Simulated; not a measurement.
With DFT-r²SCAN with PAW potentials, BRh in the NiAs type structure (P6_3/mmc) relaxes to a = 3.359 Å, c = 4.133 Å. Against the elements it lies at -0.44 eV/atom, with no fitted shifts.

Electronic character: metallic (no gap).

The workflow started from a Materials Project entry (that database holds measured and hypothetical structures alike); the Crystallography Open Database copy checked does not list it. Its standing as an ambient phase is unchecked. The cell was relaxed with r²SCAN under the symmetry of its start; its stability against distortions is not shown here. The run is not spin-polarised. The references are the lowest solids computed at this level, not always the standard phases. Spin–orbit coupling is left out wherever it is not named.

Potentials: the later of the program's two PAW sets.
